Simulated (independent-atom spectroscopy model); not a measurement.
## Ion backscattering of NdNi₂B₂C

Material: NdNi₂B₂C, density 7.257 g/cm³ (from a DFT-relaxed cell). Simulated ion backscattering from a thin film (Rutherford cross sections with L'Ecuyer screening, mean atomic weights, no energy loss or resonances); ideal resolution, and atoms about as light as the ion give no peak.

Conditions: 2 MeV ⁴He ions, scattering angle 150°.

```csv
energy (keV),assignment,relative intensity,kinematic factor,cross section (b/sr)
467,B,1.1,0.2334,0.0287
547,C,0.82,0.2736,0.0436
1550,Ni,43.6,0.7750,1.15
1803,Nd,100.0,0.9016,5.29
```

Problem. How do the shares of the listed intensity compare with the atomic fractions?

Solution. Nd: 68.7 % of the intensity, 16.7 % of the atoms; Ni: 30.0 % of the intensity, 33.3 % of the atoms; B: 0.7 % of the intensity, 33.3 % of the atoms; C: 0.6 % of the intensity, 16.7 % of the atoms. The Rutherford cross section grows roughly as Z².
